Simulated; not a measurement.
In PBEsol in a plane-wave PAW code, InRu3N in the anti-perovskite structure (Pm-3m) relaxes to a = 4.037 Å. In has 12 nearest neighbours from 2.85 Å (cuboctahedral); N has 6 nearest neighbours from 2.02 Å (octahedral). Against the elements it lies at 44 meV/atom, with no fitted shifts.

Electronic character: metallic (no gap). Gap from PBEsol with spin–orbit coupling: none (metallic). The magnetic state found is non-magnetic (starting moments vanished).

The bulk modulus is 2670 kbar. The relaxed-ion elastic constants in GPa are C11 = 438, C12 = 182, C44 = 124. The elastic constants imply a Debye temperature near 478 K. The highest mode at Γ lies at 286 cm⁻¹.

The start of the workflow was typed in or built on a structure type; neither database checked (COD, Materials Project) lists it. Its standing as an ambient phase is unchecked. Symmetry was held in the PBEsol relaxation; whether a distortion lowers the energy is not shown. The workflow began spin-polarised and lost its moments. As this level gives no gap, shear constants depend on the k-mesh and smearing (Fermi–Dirac, 0.1 eV here). As this level gives no gap, phonon frequencies hold no LO–TO term and depend on the k-mesh and smearing (Fermi–Dirac, 0.1 eV here). The references are the lowest solids computed at this level, not always the standard phases (solids in place of the gases). Spin–orbit coupling is left out wherever it is not named.

Potentials: the earlier of the program's two PAW sets. The files were generated under PBE; for other functionals the program regenerates the frozen cores, and for LDA and PBEsol the local potential too.
